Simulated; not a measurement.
Mo (bcc (W type), Im-3m) at seven volumes, LDA (plane waves, PAW), scaled uniformly. One row is withheld.

```
V (Å³/atom)  P (GPa)
-----------  -------
13.707         33.91
14.158         20.83
14.610          9.59
15.062          0.00
15.514         -8.17
15.966             ?
16.418        -21.07
```

### Question
Fit the shown pressures and predict the withheld one.

### Answer
Third-order Birch–Murnaghan: P = (3/2)B₀(x^(7/2) − x^(5/2))[1 + (3/4)(B′ − 4)(x − 1)] with x = (V₀/V)^(2/3). Least squares on the six rows gives V₀ = 15.063 Å³/atom, B₀ = 294.0 GPa, B′ = 4.27. At V = 15.966, x = 0.9619 and P = -15.12 GPa. The run itself gave -15.14 GPa.

The cell was relaxed with LDA under the symmetry of its start. No spin polarisation was allowed.

Potentials: the earlier of the program's two PAW sets. The files were generated under PBE; for other functionals the program regenerates the frozen cores, and for LDA and PBEsol the local potential too.
